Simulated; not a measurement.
TiH₈N₂F₆ in space group P-3m1 (No. 164; Pearson symbol hP17) at seven volumes, r²SCAN+D4 in a plane-wave PAW code, shape and atoms relaxed at each. One row is withheld.

```json
[
 {"V (Å³/atom)": "7.443", "P (GPa)": "4.33", "gap on the k-mesh (eV)": "5.57"},
 {"V (Å³/atom)": "7.689", "P (GPa)": "2.58", "gap on the k-mesh (eV)": "5.55"},
 {"V (Å³/atom)": "7.934", "P (GPa)": "?", "gap on the k-mesh (eV)": "?"},
 {"V (Å³/atom)": "8.180", "P (GPa)": "0.00", "gap on the k-mesh (eV)": "5.52"},
 {"V (Å³/atom)": "8.425", "P (GPa)": "-0.92", "gap on the k-mesh (eV)": "5.51"},
 {"V (Å³/atom)": "8.670", "P (GPa)": "-1.70", "gap on the k-mesh (eV)": "5.50"},
 {"V (Å³/atom)": "8.916", "P (GPa)": "-2.31", "gap on the k-mesh (eV)": "5.49"}
]
```

### Question
Fit the shown pressures and predict the withheld one.

### Answer
P = (3/2)B₀(x^(7/2) − x^(5/2))[1 + (3/4)(B′ − 4)(x − 1)] with x = (V₀/V)^(2/3). Least squares on the six rows gives V₀ = 8.181 Å³/atom, B₀ = 34.7 GPa, B′ = 5.90. At V = 7.934, x = 1.0206 and P = 1.16 GPa. The run itself gave 1.16 GPa.

### Question
Do the same for the gap.

### Answer
A parabola in y = ln(V/V₀) gives E_g = 5.52 + (-0.4)y + (1)y² eV; at y = -0.0307 that is 5.53 eV. The run gave 5.53 eV.

The first step of the workflow began from a Materials Project structure, measured or hypothetical; the Crystallography Open Database files this formula in space group No. 164, but the cells were not matched. Its standing as an ambient phase is unchecked. The cell was relaxed with r²SCAN+D4 under the symmetry of its start; its stability against distortions is not shown here. No spin polarisation was allowed.

Potentials: the later of the program's two PAW sets.
